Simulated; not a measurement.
PbS:
```yaml
crystal:
  lattice:
    - [2.11001, 1.21821, 3.44567]
    - [-2.11001, 1.21821, 3.44567]
    - [0.00000, -2.43643, 3.44567]
  atoms:
    - { symbol: Pb, position: [0.24981, 0.24981, 0.24981] }
    - { symbol: S, position: [0.75019, 0.75019, 0.75019] }
```

Relaxed with HSE06. Special points in fractions of this cell's reciprocal vectors: Γ (0.000, 0.000, 0.000); T (0.500, 0.500, 0.500); H2 (0.750, 0.250, 0.500); H0 (0.500, -0.250, 0.250); L (0.500, 0.000, 0.000); S0 (0.375, -0.375, 0.000); S2 (0.625, 0.000, 0.375); F (0.500, 0.000, 0.500).

Problem. List the band energies nearest the valence-band maximum at these points for HSE06 in a plane-wave PAW code.

Solution. In eV from the valence-band maximum; about four levels below and three above (degenerate sets whole), none deeper than 8.9 eV; points with the same levels are listed once.

```json
[
 {"k": "Γ", "below": "-6.43 -2.44 -2.44 -2.44", "above": "6.00 6.00 6.00"},
 {"k": "T", "below": "-2.04 -2.04 0.00", "above": "0.86 2.53 2.53"},
 {"k": "H2", "below": "-8.50 -4.84 -4.84 -1.17", "above": "2.78 5.41 5.41"},
 {"k": "S0", "below": "-8.54 -5.22 -3.25 -2.68", "above": "3.96 4.82 5.85"},
 {"k": "F", "below": "-7.66 -5.67 -3.79 -3.79", "above": "4.46 6.42 6.51 6.51"}
]
```

Space group Fm-3m (rock salt). The HSE06 relaxation kept the symmetry of its start. The hybrid was solved on a coarse mesh, the path and, where they were found, the r²SCAN edge points; its band edges are the extreme levels among these. Point labels and valley counts follow the cell and symmetry of the run, lower than the named group. Scalar-relativistic: spin–orbit coupling is off unless named, which matters more the heavier the elements.

Potentials: the later of the program's two PAW sets.
